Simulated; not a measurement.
AgI:
```xyz
8
Lattice="4.4732 0.0000 0.0000 -2.2366 3.8739 0.0000 0.0000 0.0000 14.9661" Properties=species:S:1:pos:R:3 pbc="T T T"
Ag     0.0000     0.0000     4.8325
Ag     0.0000     0.0000    12.3156
Ag     2.2366     1.2913     6.3932
Ag     0.0000     2.5826    13.8762
I      0.0000     0.0000     0.2168
I      0.0000     0.0000     7.6999
I      2.2366     1.2913     3.5236
I      0.0000     2.5826    11.0066
```

Relaxed with r²SCAN+D4.

Q: Give the Bader charges and basin volumes of the independent atoms, DFT-r²SCAN+D4 with PAW potentials.

A: 

```json
[
 {"atom": "Ag1", "Bader charge (e)": "+0.32", "Bader volume (Å³)": "21.8"},
 {"atom": "Ag3", "Bader charge (e)": "+0.31", "Bader volume (Å³)": "21.9"},
 {"atom": "I5", "Bader charge (e)": "-0.32", "Bader volume (Å³)": "42.5"},
 {"atom": "I7", "Bader charge (e)": "-0.32", "Bader volume (Å³)": "42.7"}
]
```

Space group P6_3mc. The workflow started from a Materials Project entry (that database holds measured and hypothetical structures alike). Its sites differ from those of the usual phase in this space group: another stacking or structure type. The r²SCAN+D4 relaxation kept the symmetry of its start; whether a distortion lowers the energy is not shown. No spin polarisation was allowed. Spin–orbit coupling is left out wherever it is not named.

Potentials: the earlier of the program's two PAW sets. The files were generated under PBE; for other functionals the program regenerates the frozen cores, and for LDA and PBEsol the local potential too.
